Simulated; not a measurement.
Relaxed-ion elastic tensor of TaC in space group P-6m2 (No. 187; Ta on 1a, C on 1d) in GPa (Voigt order), plane-wave PAW PBEsol; density 14.16 g/cm³, 11.31 Å³ per atom.

|  | 1 | 2 | 3 | 4 | 5 | 6 |
|---|---|---|---|---|---|---|
| 1 | 539 | 186 | 144 | 0.0 | 0.0 | 0.0 |
| 2 | 186 | 539 | 144 | 0.0 | 0.0 | 0.0 |
| 3 | 144 | 144 | 786 | 0.0 | 0.0 | 0.0 |
| 4 | 0.0 | 0.0 | 0.0 | 87.3 | 0.0 | 0.0 |
| 5 | 0.0 | 0.0 | 0.0 | 0.0 | 87.3 | 0.0 |
| 6 | 0.0 | 0.0 | 0.0 | 0.0 | 0.0 | 176 |

**Question.** Is the crystal mechanically stable?

**Answer.** Yes: the smallest eigenvalue of C is 87.3 GPa.

**Question.** Work out the Voigt, Reuss and Hill averages.

**Answer.** K_V = 313, K_R = 307, K_H = 310; G_V = 163, G_R = 132, G_H = 147 GPa.

**Question.** Give Young's modulus, Poisson's ratio, Pugh's ratio and the universal anisotropy index.

**Answer.** E = 9KG/(3K + G) = 382 GPa; ν = 0.29; K/G = 2.10 (ductile by the Pugh limit of 1.75); A_U = 5G_V/G_R + K_V/K_R − 6 = 1.17.

**Question.** Estimate the sound speeds and the Debye temperature.

**Answer.** v_l = √((K + 4G/3)/ρ) = 5980 m/s, v_t = √(G/ρ) = 3230 m/s, mean 3600 m/s; Θ = (h/k)(3n/4πV)^(1/3) v_m = 478 K.

**Question.** Solve the Christoffel equation for the three sound speeds along x, y, z.

**Answer.** Eigenvalues of C_ijkl n_j n_l equal ρv². In km/s, slowest first: x 2.48, 3.53, 6.17; y 2.48, 3.53, 6.17; z 2.48, 2.48, 7.45.

**Question.** How much does each axis shrink under pressure?

**Answer.** Linear compressibilities β_i = Σ_j S_ij (j = 1 to 3): x 1.2, y 1.2, z 0.83 per TPa.

The start of the workflow was typed in or built on a structure type; the Crystallography Open Database copy checked does not list it. It is not the phase usual at ambient conditions (space group No. 225). The PBEsol relaxation kept the symmetry of its start; of distortions, only those at the zone centre were tested. The run is not spin-polarised. As this level gives no gap, shear constants depend on the k-mesh and smearing (Fermi–Dirac, 0.1 eV here). On the denser mesh and wider smearing of the elastic run this cell carries a stress of 0.3 GPa. Spin–orbit coupling is left out wherever it is not named.

Potentials: the earlier of the program's two PAW sets. The files were generated under PBE; for other functionals the program regenerates the frozen cores, and for LDA and PBEsol the local potential too.
